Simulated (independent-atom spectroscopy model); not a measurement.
# Ion backscattering of Tl₂CdGeTe₄

Material: Tl₂CdGeTe₄, density 7.374 g/cm³ (from a cell in the Crystallography Open Database). Simulated ion backscattering from a thin film (Rutherford cross sections with L'Ecuyer screening, mean atomic weights, no energy loss or resonances); ideal resolution, and atoms about as light as the ion give no peak.

Conditions: 2 MeV ⁴He ions, scattering angle 120°.

```
energy (keV)  assignment  relative intensity  kinematic factor  cross section (b/sr)
        1695          Ge                 7.9            0.8475                  2.34
        1797          Cd                17.7            0.8986                  5.25
        1820          Te                83.0            0.9102                  6.16
        1886          Tl               100.0            0.9429                  14.8
```
